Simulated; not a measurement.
Input:

Input:
```yaml
crystal:
  lattice:
    - [0.0, 3.3682874493, 3.3682874493]
    - [3.3682874493, 0.0, 3.3682874493]
    - [3.3682874493, 3.3682874493, 0.0]
  atoms:
    - { symbol: Cs, position: [0.0, 0.0, 0.0] }
    - { symbol: Cl, position: [0.5, 0.5, 0.5] }
kpoints:
  mp_grid: { grid: [7, 7, 7] }
basis: { xc_grid: 2 }
hamiltonian:
  xc: lda
  pseudopotentials: { paw: { folder: ./paw }, kind: paw }
scf:
  occupations: { method: gaussian, width: 0.01 }
relax:
  f_tol: 0.002
  max_steps: 60
  cell: { stress_tol: 0.004 }
output: { eigenvalues: true }
```

Output (shortened):

```
Pseudopotential: Cs, paw, valence charge 9
Pseudopotential: Cl, paw, valence charge 7
Functional definition: SPW92
Crystal: 2 atoms, lattice volume = 76.429 Å³
Basis set: ecut = 420 eV, 1459 PW (Γ), exchange–correlation on 64×64×64 points (8 copies of the dense FFT grid, shifted against one another)
Bands: 12, of which v1, the nominal top of the filled ones, is band 8 counted from 1 (7 counted from 0)
Symmetry: 48 space group operations
Space group: Fm-3m (ITA 225), of the structure as read, at distance tolerance 4.2e-5 Å
k-points: 20 of 343
SCF iter   1: F=—  HF=-6553.717709 eV  |F-HF|=—  |Δ(HF+E_count)|=         —  Δρ=3.67e-2  dr2=1.86e0  ethr=3.10e-3  ⟨swp⟩=6.8  Hψ=1702  notcnv=0
preconditioner: auto → none
SCF iter   2: F=—  HF=-6553.089972 eV  |F-HF|=—  |Δ(HF+E_count)|=   6.28e-1  Δρ=1.23e-2  dr2=1.80e-1  ethr=3.10e-3  ⟨swp⟩=3.8  Hψ=777  notcnv=0
SCF iter   3: F=—  HF=-6553.033488 eV  |F-HF|=—  |Δ(HF+E_count)|=   5.65e-2  Δρ=3.69e-3  dr2=1.16e-2  ethr=1.13e-3  ⟨swp⟩=2.4  Hψ=544  notcnv=0
SCF iter   4: F=—  HF=-6553.033620 eV  |F-HF|=—  |Δ(HF+E_count)|=   1.31e-4  Δρ=8.59e-4  dr2=4.62e-4  ethr=7.28e-5  ⟨swp⟩=3.0  Hψ=467  notcnv=0
SCF iter   5: F=—  HF=-6553.033795 eV  |F-HF|=—  |Δ(HF+E_count)|=   1.76e-4  Δρ=7.75e-5  dr2=8.98e-6  ethr=2.89e-6  ⟨swp⟩=2.8  Hψ=427  notcnv=0
SCF iter   6: F=—  HF=-6553.033794 eV  |F-HF|=—  |Δ(HF+E_count)|=   1.72e-6  Δρ=1.30e-5  dr2=1.88e-7  ethr=5.61e-8  ⟨swp⟩=2.1  Hψ=324  notcnv=0
SCF iter   7: F=-6553.033794 eV  HF=-6553.033794 eV  |F-HF|=6.22e-9  |Δ(HF+E_count)|=   6.67e-8  Δρ=2.67e-6  dr2=7.39e-9  ethr=6.25e-10  ⟨swp⟩=6.3  Hψ=1369  notcnv=0
SCF 1 converged in 7 iterations: F = -6553.033794 eV  dr2 = 7.39e-9
relax step   1: F+E_penalty+E_count = -6553.03379368 eV  Δ(F+E_penalty+E_count) = +0.000e0 eV  max|allowed force component| = 0.0 eV/Å  Δτ_max = 0.0000 Å  P = -0.002 GPa  Ω = 76.429 Å³  (7 SCF iters, dr2 threshold 1.00e-7 eV, accepted)
Crystal: 2 atoms, lattice volume = 76.429 Å³
iter 1 solved again at ethr=1.18e-6 eV; its pass at ethr=3.10e-3 eV (dr2=1.89e-4 eV) is discarded
SCF iter   1: F=—  HF=-6553.033793 eV  |F-HF|=—  |Δ(HF+E_count)|=         —  Δρ=3.26e-6  dr2=1.32e-8  ethr=1.18e-6  ⟨swp⟩=3.1  Hψ=2437  notcnv=0
preconditioner: auto → none
SCF iter   2: F=—  HF=-6553.033794 eV  |F-HF|=—  |Δ(HF+E_count)|=   2.89e-7  Δρ=1.81e-6  dr2=3.94e-9  ethr=8.26e-11  ⟨swp⟩=3.3  Hψ=553  notcnv=0
SCF iter   3: F=—  HF=-6553.033794 eV  |F-HF|=—  |Δ(HF+E_count)|=   1.30e-9  Δρ=6.11e-7  dr2=2.01e-10  ethr=2.46e-11  ⟨swp⟩=2.0  Hψ=300  notcnv=0
SCF iter   4: F=—  HF=-6553.033794 eV  |F-HF|=—  |Δ(HF+E_count)|=  1.27e-11  Δρ=2.89e-7  dr2=1.32e-10  ethr=1.25e-12  ⟨swp⟩=2.9  Hψ=482  notcnv=0
SCF iter   5: F=—  HF=-6553.033794 eV  |F-HF|=—  |Δ(HF+E_count)|=  4.09e-11  Δρ=1.38e-7  dr2=2.85e-11  ethr=8.24e-13 (applied; sched 1.00e-12)  ⟨swp⟩=2.1  Hψ=311  notcnv=0
SCF iter   6: F=—  HF=-6553.033794 eV  |F-HF|=—  |Δ(HF+E_count)|=  9.09e-12  Δρ=5.62e-8  dr2=4.68e-12  ethr=1.78e-13 (applied; sched 1.00e-12)  ⟨swp⟩=2.4  Hψ=305  notcnv=0
SCF iter   7: F=—  HF=-6553.033794 eV  |F-HF|=—  |Δ(HF+E_count)|=  9.09e-13  Δρ=1.26e-8  dr2=2.15e-13  ethr=2.92e-14 (applied; sched 1.00e-12)  ⟨swp⟩=2.2  Hψ=320  notcnv=0
SCF iter   8: F=-6553.033794 eV  HF=-6553.033794 eV  |F-HF|=4.55e-12  |Δ(HF+E_count)|=  9.09e-13  Δρ=7.12e-10  dr2=6.51e-16  ethr=1.00e-12  ⟨swp⟩=4.5  Hψ=781  notcnv=0
SCF 2 converged in 8 iterations: F = -6553.033794 eV  dr2 = 6.51e-16
relax step   2: F+E_penalty+E_count = -6553.03379368 eV  Δ(F+E_penalty+E_count) = -3.683e-9 eV  max|allowed force component| = 0.0 eV/Å  Δτ_max = 0.0000 Å  P = -0.002 GPa  Ω = 76.429 Å³  stress off target by 1.63e-3 GPa  SCF on the basis re-selected at this …
basis re-selected at this cell: Δ(F+E_penalty+E_count) = -3.683e-9 eV, ΔP =  0.000 GPa vs the last step
the relaxation is at rest under the 48 symmetry operations that the run kept from its start: a minimum is not shown …
SCF converged after 8 iterations
Free energy (F): -6553.033794 eV
Harris-Foulkes:  -6553.033794 eV  (|F-HF|=4.55e-12)
Internal energy: -6553.033794 eV  (E = F + TS)
E sigma→0 (E₀):  -6553.033794 eV
Fermi energy:    4.189342 eV
--- Per-component energies (eV) ---
  E_band       = -68.746257
  E_kinetic    = 298.467551
  E_local      = -481.956339  (includes V_loc(G=0)·N_el)
  E_nonlocal   = 58.057308
  E_hartree    = 162.955107
  E_xc         = -285.563118
  E_vxc        = -255.453317  (∫ρ·V_xc dr)
  E_paw        = -5521.688242  (= ΣΔE_a)
  E_vpaw       = -13.771782  (= ΣTr[D̂ρ^β])
  E_aug_tail   = 0.000109  (compensation charges beyond the density's cutoff)
  E_ewald      = -783.767220
  E_core_change = 0.461052  (= ΣΔE_core)
  E_smearing   =  0.000000  (= −TS)
  E_closure    = 0.000000  (closes the sum)
  Σ components = -6553.033794   (vs F -6553.033794, Δ=0.00e0)
  [band-id]    e_kinetic+e_local+e_nonlocal+2·e_hartree+e_vxc+e_vpaw+e_augmentation_tail = -68.746257   (vs E_band -68.746257, Δ=-3.33e-7)
--- Forces (eV/Å), atoms counted from 1 ---
  atom   1  Cs     0.00000000     0.00000000     0.00000000
  atom   2  Cl     0.00000000     0.00000000     0.00000000
  max |Σ_I F_I| component: 0.0 eV/Å
--- Stress (GPa, compression-positive) ---
       -0.001629       0.000000       0.000000
        0.000000      -0.001629       0.000000
        0.000000       0.000000      -0.001629
  P = ⅓ Tr σ = -0.0016 GPa (-0.016 kbar)
--- Band table (eV; the first three rows and the last of 20) ---
  k-point 0: bands = ["-17.0113", "-10.1785", "-3.6350", "-3.6350", "-3.6350", "1.6853", "1.6853", "1.6853", "6.5619", "8.5750", "8.5750", "8.5750"]
  k-point 1: bands = ["-16.9994", "-10.2006", "-3.6611", "-3.6368", "-3.6368", "1.4920", "1.5855", "1.5855", "7.0655", "8.4493", "8.8279", "8.8279"]
  k-point 2: bands = ["-16.9723", "-10.2505", "-3.7196", "-3.6405", "-3.6405", "1.1310", "1.3754", "1.3754", "8.1670", "8.5271", "9.5415", "9.5415"]
  k-point 19: bands = ["-16.9322", "-10.2400", "-4.1350", "-4.0089", "-3.6748", "1.1828", "1.6530", "1.7731", "8.1169", "8.8463", "10.1113", "11.2346"]
--- Relaxed structure (1 steps of the walk, 1 accepted, 1 SCFs on fresh bases) ---
  F+E_penalty+E_count = -6553.03379368 eV   max|allowed force component| = 0.0 eV/Å   (the final SCF, on the basis selected at the relaxed cell)
  cell:  # Å, volume = 76.4289 Å³
    - [0.0, 3.3682874493, 3.3682874493]
    - [3.3682874493, 0.0, 3.3682874493]
    - [3.3682874493, 3.3682874493, 0.0]
  atoms:
    - { symbol: Cs, position: [0.0, 0.0, 0.0] }
    - { symbol: Cl, position: [0.49999999999999994, 0.49999999999999994, 0.49999999999999994] }
```

Cost: very roughly 6 core-seconds on shared cores.

The workflow started from a Materials Project entry (that database holds measured and hypothetical structures alike); the Crystallography Open Database files this formula in space group No. 225, but the cells were not matched. It is not the phase usual at ambient conditions (space group No. 221). Symmetry was held in the LDA relaxation; its stability against distortions is not shown here. Scalar-relativistic: spin–orbit coupling is off unless named, which matters more the heavier the elements.

Potentials: the earlier of the program's two PAW sets. The files were generated under PBE; for other functionals the program regenerates the frozen cores, and for LDA and PBEsol the local potential too.

The program is a plane-wave DFT code.
